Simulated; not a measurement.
ZnCu2SnSe4: structures and their energies

6 relaxations of ZnCu2SnSe4 ended in 5 distinct structures. Calculation: r2SCAN (plane waves to 500 eV, PAW, scalar-relativistic).

```tsv
#	space group	Pearson	type	E − E(lowest) (eV/atom)	V (Å³/atom)	gap (eV, no SOC)	runs ending here
1	I-4	tI16	–	0.000	23.11	0.08	1
2	I-42m	tI16	AFLOW prototype A2BC4D_tI16_121_d_a_i_b (H2_6, as in FeCu2SnS4)	0.00	23.10	0.00	2
3	R3	hR8	–	0.59	25.64	0.00	1
4	P4/mmm	tP8	–	0.66	19.87	0.00	1
5	P6/mmm	hP8	–	0.77	20.96	0.00	1
```

I-4, tI16 is the lowest among the structures calculated here, level within the accuracy with I-42m, tI16, AFLOW prototype A2BC4D_tI16_121_d_a_i_b (H2_6, as in FeCu2SnS4).

Space group I-4 (No. 82); a = 5.699 Å, b = 5.699 Å, c = 11.383 Å, α = 90.00°, β = 90.00°, γ = 90.00°

```
atom  site  symmetry       x       y       z
----  ----  --------  ------  ------  ------
Cu      2a      -4..  0.0000  0.0000  0.0000
Cu      2c      -4..  0.0000  0.5000  0.2500
Zn      2d      -4..  0.5000  0.0000  0.2500
Sn      2b      -4..  0.0000  0.0000  0.5000
Se      8g         1  0.2591  0.2668  0.3701
```
(The calculation used a cell of 8 atoms; values per cell refer to that cell.)

 1 generated cell of layers, chains or molecules, poorly bound without dispersion, is left out. Each run could gain symmetry but not lose that of its start, so entries can be saddle points. From databases, or of a type measured for this composition: I-4, tI16; the others are generated cells (placed on structure types, drawn at random, substituted or restacked) that were not matched to a known phase here. Static energies at zero pressure. No spin polarisation in the result.
